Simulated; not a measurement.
A starting guess for MoPd:

```xyz
4
Lattice="1.5566 -4.7332 0.0000 1.5566 4.7332 0.0000 0.0000 0.0000 3.9068" Properties=species:S:1:pos:R:3 pbc="T T T"
Mo     1.5566    -1.3158     0.9767
Pd     1.5566    -3.9570     0.9767
Mo     1.5566     1.3158     2.9301
Pd     1.5566     3.9570     2.9301
```

Q: What pressure and largest force component does PBE in a plane-wave PAW code find here?

A: 36.4 GPa and 2.91 eV/Å.

Q: Cell and atoms are relaxed under the start's symmetry. What changes?

A: The volume grows by 6.8 % and the energy changes by -721 meV/atom; space group Cmcm. Structure at the end of this first relaxation, on a coarse k-mesh:
```xyz
4
Lattice="1.3294 -5.3129 0.0000 1.3294 5.3129 0.0000 0.0000 0.0000 4.3514" Properties=species:S:1:pos:R:3 pbc="T T T"
Mo     1.3294    -1.8556     1.0879
Pd     1.3294    -4.5771     1.0879
Mo     1.3294     1.8556     3.2636
Pd     1.3294     4.5771     3.2636
```

The start of the workflow was typed in or built on a structure type; neither database checked (COD, Materials Project) lists it. Its standing as an ambient phase is unchecked. The PBE relaxation kept the symmetry of its start; whether a distortion lowers the energy is not shown. No spin polarisation was allowed.

Potentials: the earlier of the program's two PAW sets.
